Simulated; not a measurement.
Here is the system:

hypothetical BiB (zinc blende)

```xyz
4
Lattice="0.0000 5.4905 5.4905 2.7452 0.0000 2.7452 2.7452 2.7452 0.0000" Properties=species:S:1:pos:R:3 pbc="T T T"
Bi     4.1179     4.1179     4.1179
Bi     4.1179     6.8631     6.8631
B      0.0000     0.0000     0.0000
B      0.0000     2.7452     2.7452
```

In this cell atom 4 (B, nearest neighbour Bi at 2.377 Å; its periodic images, 3.9 Å or more away, move with it) is moved by s towards the nearest neighbour, unit vector (-0.577, -0.577, -0.577); all other atoms and the cell stay fixed.

Level of theory: r2SCAN (plane waves to 500 eV, PAW, scalar-relativistic). k mesh 4×8×8 (Γ-centred), Fermi-Dirac smearing 0.05 eV. E stands for the smeared free energy. Left out: 1 of 11 points, with atoms too close for the PAW data. As the smearing reaches across the gap at some points, energies and forces of such displacements shift with the k mesh and the smearing. BiB was placed on the zincblende prototype; in this space group it isn't among the measured cells at hand, so it is a hypothetical phase, unless it forms under other conditions. BiB was relaxed with its symmetry unable to fall. Spin-orbit coupling is left out, though Bi is heavy. The zero of ΔE is the undisplaced structure.

The scan covers s from -0.710 to 0.568 Å in 10 points.

Q: Is this a single well or a double well?

A: A single well with its minimum at or next to zero displacement.

Q: Is the energy the same for displacements of ±0.568 Å, and if not, which side lies higher?

A: Not even: the positive side lies higher at ±0.568 Å. With its periodic images moving along, the atom's site symmetry in this cell is 3m.

Q: What force acts on the atom along the line at s = -0.710 Å?

A: 1.79 eV/Å.

Q: What is the energy change at s = 0.568 Å?

A: 2955 meV/cell.

Q: What is the force constant k = d²E/ds² of this move at s = 0?

A: 10.5 eV/Å².

(A displaced cell: forces are minus the slopes of the energy, force constants its curvatures, and phonons follow from these.)
